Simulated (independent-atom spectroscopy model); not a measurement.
## ErAs: electron backscattering and penetration

Material: ErAs, density 8.542 g/cm³ (from a cell in the Crystallography Open Database). Simulated by single-scattering Monte Carlo in a thick homogeneous target (6000 tracks per energy, so values carry statistical noise): Dirac partial-wave elastic cross sections of free atoms and continuous slowing down by the Joy-Luo formula, without straggling or secondary electrons. Tracks are followed down to 3 % of the beam energy or 100 eV, whichever is larger.

Beam tilt 0° from the normal.

| beam (keV) | backscatter coefficient | mean exit energy / beam energy | depth holding 99 % of tracks (nm) | median deposition depth (nm) | radius holding 90 % of exits (nm) |
| --- | --- | --- | --- | --- | --- |
| 5 | 0.40 | 0.74 | 140 | 40 | 68 |
| 20 | 0.43 | 0.74 | 1100 | 320 | 600 |
| 25 | 0.43 | 0.75 | 1700 | 470 | 850 |

Run: 1.6 s of CPU time on 1 thread of Intel(R) Xeon(R) Processor @ 2.60GHz (shared host), peak memory 0.87 GiB.
